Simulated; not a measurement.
Space group Fd-3m, origin choice 1 (No. 227); a = b = c = 5.6820 Å, α = β = γ = 90.00°

| atom | site | symmetry | x | y | z |
|---|---|---|---|---|---|
| V | 8a | -43m | 0.0000 | 0.0000 | 0.0000 |

Question: What layers does a cut along (001) meet, and what is the surface unit cell?

Answer: Surface mesh 4.018 Å × 4.018 Å, angle 90.0°, area 16.14 Å². The stacking repeats (up to a lateral shift) every 2.841 Å. Layers (atoms within 0.1 Å grouped), per mesh:

```tsv
layer	height (Å)	atoms	gap to next (Å)
1	0.00	V	1.42
2	1.42	V	1.42
```

The structure was relaxed: r2SCAN, magnetic, in a state not proven the lowest, no dispersion term. This is a model phase: the elements were set into a structure type, and it need not exist. By spglib and pymatgen, symprec 0.01 Å.
